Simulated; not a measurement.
**Nb$_{2}$O$_{5}$, first-principles data**

Nb₂O₅:
```
Nb2O5
1.0
    6.39280     2.44336     0.00000
   -6.39280     2.44336     0.00000
   -1.37768     0.00000     5.37896
Nb O
4 10
Direct
  0.10079   0.38205   0.24566
  0.89921   0.61795   0.75434
  0.38205   0.10079   0.25434
  0.61795   0.89921   0.74566
  0.13524   0.72397   0.12798
  0.86476   0.27603   0.87202
  0.72397   0.13524   0.37202
  0.27603   0.86476   0.62798
  0.89421   0.89421   0.75000
  0.10579   0.10579   0.25000
  0.55862   0.33725   0.97653
  0.44138   0.66275   0.02347
  0.33725   0.55862   0.52347
  0.66275   0.44138   0.47653
```

Space group C2/c (No. 15); conventional cell a = 12.786 Å, b = 4.887 Å, c = 5.553 Å, α = γ = 90.00°, β = 104.37°.

Method: DFT-PBEsol with PAW potentials. Structure relaxed to zero pressure with the same functional. Other levels are named where they apply.

Cell and energy:

```
Property                                                       Value
-----------------------------------------------------  -------------
Volume per atom                                             12.00 Å³
Density                                                   5.25 g/cm³
Formation energy from the elements (no fitted shifts)  -2.65 eV/atom
```

Electronic structure:

```
Quantity                                                                                                                                Result
------------------------------------------------  --------------------------------------------------------------------------------------------
Band gap                                                                                                                    2.60 eV (indirect)
Valence-band maximum                               off the standard path, at k = (-0.104, 0.104, 0.052) in fractions of the reciprocal vectors
Conduction-band minimum                           off the standard path, at k = (0.375, -0.375, -0.359) in fractions of the reciprocal vectors
Smallest direct gap on the standard path                                                                                               2.77 eV
Electron effective mass                                                                                   0.58, 2.3, 3.0 mₑ (principal values)
Electron effective mass with spin–orbit coupling                                                          0.58, 2.3, 3.1 mₑ (principal values)
Hole effective mass                                                                                        1.9, 4.6, 5.1 mₑ (principal values)
Hole effective mass with spin–orbit coupling                                                               1.9, 4.6, 5.1 mₑ (principal values)
HSE06 gap on the PBEsol cell                                                                                                           4.04 eV
Gap with spin–orbit coupling                                                                                                           2.60 eV
```

Mechanics:

```
Quantity                             Result
----------------------------------  -------
Bulk modulus (Birch–Murnaghan fit)  105 GPa
Pressure derivative B′                  2.3
```

The workflow started from a Materials Project entry (that database holds measured and hypothetical structures alike); the Crystallography Open Database files this formula in space group No. 15, but the cells were not matched. Whether it is the stable phase at ambient conditions was not checked. The cell was relaxed with PBEsol under the symmetry of its start; its stability against distortions is not shown here. No spin polarisation was allowed. The references are the lowest solids computed at this level, not always the standard phases (solids in place of the gases). Spin–orbit coupling is left out wherever it is not named.

Potentials: the earlier of the program's two PAW sets. The files were generated under PBE; for other functionals the program regenerates the frozen cores, and for LDA and PBEsol the local potential too.
